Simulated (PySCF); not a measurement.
## C3H3N2 (SMILES [c]1cnc[nH]1, multiplicity 2): values from several kinds of calculation

**Molecular properties.** Dipole moment: 2.98 D (PBE/def2-TZVP, PySCF) [1]. Dipole moment: 3.20 D (PBE0/def2-TZVP, PySCF) [1]. Dipole moment: 3.31 D (ωB97X/def2-TZVP, PySCF) [2]. Mean static polarisability: 47.8 bohr³ (PBE/def2-TZVP, PySCF) [1]. Mean static polarisability: 45.2 bohr³ (PBE0/def2-TZVP, PySCF) [1]. Mean static polarisability: 44.5 bohr³ (ωB97X/def2-TZVP, PySCF) [2].

[1] gas phase, geometry r2SCAN-D4/def2-SVP. [2] gas phase, geometry B3LYP-D3(BJ)/def2-SVP.

Levels differ between rows, so values are not all on one footing.
